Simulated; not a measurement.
A comparison from first-principles data. An acoustic mirror alternates quarter-wave layers of high and low impedance; the larger the ratio, the fewer layers.

SiO2 (P3₂21, hP9) serves as the reference. Each row is paired with the reference. Frequency 3.5 GHz, 3 pairs, polycrystalline averages.

Methods, by column: density: r²SCAN, relaxed cell; longitudinal speed: r²SCAN, elastic tensor, Hill average.

Started from generated or typed cells, with no claim that the phase is known: ZrO2 (Pbca, oP24), which is a brookite-type cell and not the denser high-pressure Pbca phase of zirconia; Al2O3 (bixbyite). Runs started from generated or typed cells of the structure named: TiO2. Over 15 meV/atom above the lowest phase of their formula at hand: polar orthorhombic HfO2 (21 meV/atom, r²SCAN), ZrO2 (Pbca, oP24) (60 meV/atom, r²SCAN), Al2O3 (bixbyite) (40 meV/atom, r²SCAN). Spin–orbit coupling is left out unless named.

| crystal | density (g/cm³) | v_l (km/s) |
|---|---|---|
| polar orthorhombic HfO2 (Pca2₁) | 10.47 | 6.03 |
| ZrO2 (Pbca, oP24) | 5.11 | 7.34 |
| HfSiO4 (I4₁/amd) | 6.95 | 7.49 |
| TiO2 (anatase) | 3.88 | 8.52 |
| SiO2 (P3₁21, hP9) | 2.64 | 6.07 |
| SiO2 (P3₂21, hP9), reference | 2.64 | 6.07 |
| Al2O3 (bixbyite) | 3.86 | 10.48 |

Definitions used: Z = ρ v_l; layer = v_l/4f; ratio = larger Z over smaller Z; isolation ≈ 20 × 3 × log₁₀(ratio), up to a constant set by the substrate.

Problem. Work out impedance, quarter wave, impedance ratio and isolation for polar orthorhombic HfO2.

Solution. 
1. Z = 10.47 × 6.03 = 63.13 MRayl
2. quarter wave: 6.03 km/s/(4 × 3.5 GHz) = 431 nm
3. impedance ratio: larger of 63.13/16.02 and its inverse = 3.941
4. isolation: 20 × 3 × log₁₀(3.941) = 36 dB

Problem. Which order results for impedance ratio (highest first)?

Solution. The same steps for every row:

| crystal | impedance (MRayl) | quarter wave (nm) | impedance ratio | isolation (dB) |
|---|---|---|---|---|
| polar orthorhombic HfO2 (Pca2₁) | 63.13 | 431 | 3.941 | 36 |
| ZrO2 (Pbca, oP24) | 37.51 | 524 | 2.341 | 22 |
| HfSiO4 (I4₁/amd) | 52.06 | 535 | 3.250 | 31 |
| TiO2 (anatase) | 33.06 | 609 | 2.064 | 19 |
| SiO2 (P3₁21, hP9) | 16.02 | 434 | 1.000 | 0 |
| SiO2 (P3₂21, hP9), reference | 16.02 | 434 | 1.000 | 0 |
| Al2O3 (bixbyite) | 40.45 | 749 | 2.525 | 24 |

By impedance ratio (highest first): polar orthorhombic HfO2 (3.941 ± 0.12), HfSiO4 (3.250 ± 0.10), Al2O3 (bixbyite) (2.525 ± 0.080), ZrO2 (Pbca, oP24) (2.341 ± 0.074), TiO2 (2.064 ± 0.065), SiO2 (P3₁21, hP9) (1.000 ± 0.032). The ± follows from allowances picked for this note (density 1 %, longitudinal speed 3 %), carried to first order and added in quadrature, each row's own inputs moving alone; ≈ joins neighbours closer than their two ± added in quadrature.

Sputtered films are textured or amorphous and softer than these crystals; shear waves need a mirror of their own. Where several phases of a formula are at hand, those over 0.1 eV/atom above the lowest were not drawn (by r²SCAN where it compared them, else by the largest value; a layered or molecular lowest phase counts only with a dispersion term); other phases could lie lower still. Rows are a sample by related chemistry or structure, familiar materials first, kept where one row at least reaches a ratio of 2.5. Limits of the draw: impedance over 8 MRayl; for moduli and speeds, an anisotropy index under 2.5, no layered crystals; no unfamiliar magnets, and cubic perovskites only if shown or known to be stable. As a rule kept out of such tables: 4f compounds, open-shell compounds run without a Hubbard term, cells found unstable in the tests at hand, cells close to a higher symmetry, and runs set to a pressure or over 12 % in volume from the crystal's fullest run.
